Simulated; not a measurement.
ZnO (space group P4_2/mnm)

```
CELL_PARAMETERS angstrom
      5.51565     0.00000     0.00000
      0.00000     5.51565     0.00000
      0.00000     0.00000     3.24011
ATOMIC_POSITIONS crystal
  Zn 0.18196 0.18196 0.50000
  Zn 0.81804 0.81804 0.50000
  Zn 0.31804 0.68196 0.00000
  Zn 0.68196 0.31804 0.00000
  O  0.81809 0.18191 0.50000
  O  0.18191 0.81809 0.50000
  O  0.31809 0.31809 0.00000
  O  0.68191 0.68191 0.00000
```

Equation-of-state scan: isotropic scaling of the cell above, V₀ being its volume. The atoms relax within the cell's symmetry.

Computed with PBEsol (plane waves to 420 eV, PAW, scalar-relativistic). k mesh 6×6×10 (Γ-centred), Fermi-Dirac smearing 0.05 eV. Energies are smeared free energies. This structure of ZnO comes from the Materials Project and wasn't matched to a measured cell, so whether it has been observed is unchecked; the measured ambient cells at hand have space group No. 186. ZnO was relaxed with its symmetry unable to fall. ΔE is measured from the relaxed starting cell.

Question: Estimate the ΔE (meV/atom) for V/V₀ = 0.955, 0.970, 1.015, 1.030, 1.060.

Answer: 
```csv
V/V₀,ΔE (meV/atom)
0.955,11.6
0.970,5.0
1.015,1.2
1.030,4.5
1.060,17.1
```

(A scan under strain: stresses follow from slopes of the energy per volume, elastic moduli from its curvatures.)
